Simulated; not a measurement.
The end point of a relaxation of WSe$_{2}$. Computed with PBEsol (plane waves to 420 eV, PAW, scalar-relativistic).

```cif
data_Se4W2
_chemical_formula_sum 'Se4 W2'
_space_group_name_H-M_alt 'P 1'
_space_group_IT_number 1
_cell_length_a 3.19121
_cell_length_b 3.19121
_cell_length_c 12.91566
_cell_angle_alpha 90.000
_cell_angle_beta 90.000
_cell_angle_gamma 120.000
loop_
_space_group_symop_operation_xyz
  'x, y, z'
loop_
_atom_site_label
_atom_site_type_symbol
_atom_site_fract_x
_atom_site_fract_y
_atom_site_fract_z
_atom_site_occupancy
Se1 Se 0.33333 0.66667 0.77348 1
W1 W 0.66667 0.33333 0.35937 1
Se2 Se 0.33333 0.66667 0.22652 1
W2 W 0.66667 0.33333 0.64063 1
Se3 Se 0.66667 0.33333 0.00000 1
Se4 Se 0.33333 0.66667 0.50000 1
```

Question: Find the space group and the Wyckoff positions (tolerance 0.01 Å).

Answer: Space group P-6m2 (No. 187); a = b = 3.191 Å, c = 12.916 Å, α = β = 90.00°, γ = 120.00°

```tsv
atom	site	symmetry	x	y	z
Se	2h	3m.	0.3333	0.6667	0.2265
W	2i	3m.	0.6667	0.3333	0.3594
Se	1e	-6m2	0.6667	0.3333	0.0000
Se	1d	-6m2	0.3333	0.6667	0.5000
```

Question: Give the shortest distances between elements (the closest pairs, up to four, under 3.6 Å).

Answer: Se–W 2.52 Å; Se–Se 3.19 Å; W–W 3.19 Å.

The volume per atom is 18.98 Å³ and the band gap is no gap (metallic). The density of states at the Fermi level is about 0.43 states/eV/atom (0.05 eV Fermi–Dirac broadening, 17×17×4 k-mesh).

The final calculation was run without spin polarisation.

The run could not lose the symmetry of its start.

This is a hypothetical structure, reached by exchanging one W and one Se atom in a P6₃/mmc (No. 194) cell (AFLOW prototype AB2_hP6_194_c_f (C7, as in MoS2)), against which it lies +0.63 eV/atom.

The first start was generated by placing the elements on the sites of a structure type. Materials Project lists a structure of WSe2 in the same space group, P-6m2 (No. 187); the sites were not compared with it, nor with measured phases. Known forms of WSe2 include space group No. 194.
